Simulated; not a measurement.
**NaPd₃: rattling a relaxed structure**

The structure comes from a generated guess, relaxed at this level; another structure or a mixture of phases may lie lower.

The calculation used an electronic-structure code, DFT PBE, scalar-relativistic, plane waves, PAW. Cutoff 420 eV; k points 12×12×8 on the computed 8-atom cell (Γ-centred); Gaussian smearing, width 0.10 eV; no spin polarisation.

The cell below (8 atoms, space group P6_3/mmc (No. 194)) is relaxed within its symmetry.

```cif
data_structure
_symmetry_space_group_name_H-M 'P 1'
_symmetry_Int_Tables_number 1
_cell_length_a 5.6952
_cell_length_b 5.6952
_cell_length_c 4.6628
_cell_angle_alpha 90.000
_cell_angle_beta 90.000
_cell_angle_gamma 120.000
_cell_volume 130.98
loop_
_atom_site_label
_atom_site_type_symbol
_atom_site_fract_x
_atom_site_fract_y
_atom_site_fract_z
_atom_site_occupancy
Na1 Na 0.66667 0.33333 0.25000 1
Na2 Na 0.33333 0.66667 0.75000 1
Pd1 Pd 0.32599 0.16299 0.75000 1
Pd2 Pd 0.83701 0.16299 0.75000 1
Pd3 Pd 0.83701 0.67401 0.75000 1
Pd4 Pd 0.67401 0.83701 0.25000 1
Pd5 Pd 0.16299 0.83701 0.25000 1
Pd6 Pd 0.16299 0.32599 0.25000 1
```

For the test it was strained at random (σ = 1.5 % a component), the atoms were moved at random (σ = 0.05 Å), and all was relaxed again on a coarse 6×6×6 mesh (in the run’s order of axes) with 0.20 eV smearing, with no symmetry imposed.


Question: Is the structure stable against such a distortion?

Answer: It returns, within 1 meV/atom of the unmoved cell on that mesh and with the same symmetry when read at 0.1 Å. So it is stable against the distortions that fit this cell and that this random move excites. Modes that don't fit the cell aren't tested.

Wall times with 8 atoms in the input, where recorded: PBE single point (2 runs), 3.3 to 12 s each; PBE cell relaxation (2 runs), 25 s to 2 min each. They ran on 4 threads of Intel Xeon Platinum 8259CL (Skylake/Cascade Lake). Launch command: `dft run input.yaml --threads 4 --pin off --max-ram 8192MiB --backend cpu --events-out ev --progress --plain --runs-dir out`. This isn't a like-for-like benchmark. The hosts were shared, and the program was a development build.
